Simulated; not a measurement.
Problem. NbO$_{2}$ (rutile, P4_2/mnm) is relaxed with PBEsol (plane waves, PAW). What lattice parameters of the conventional cell result?

Solution. a = 4.926 Å, c = 2.881 Å.

Problem. Give the free coordinates with the occupied sites.

Solution. In one choice of origin and axes:

| atom | site | symmetry | x | y | z |
|---|---|---|---|---|---|
| Nb | 2a | m.mm | 0.0000 | 0.0000 | 0.0000 |
| O | 4f | m.2m | 0.2886 | 0.2886 | 0.0000 |

Problem. Is it a metal or does it have a gap at this level?

Solution. No gap at this level.

Its axis ratio c/a = 0.58 departs by over 6 % from that of the usual cell of this phase: another minimum, or an error of the functional. The cell was relaxed with PBEsol under the symmetry of its start; its stability against distortions is not shown here. No spin polarisation was allowed. Scalar-relativistic: spin–orbit coupling is off unless named, which matters more the heavier the elements.

Potentials: the later of the program's two PAW sets.
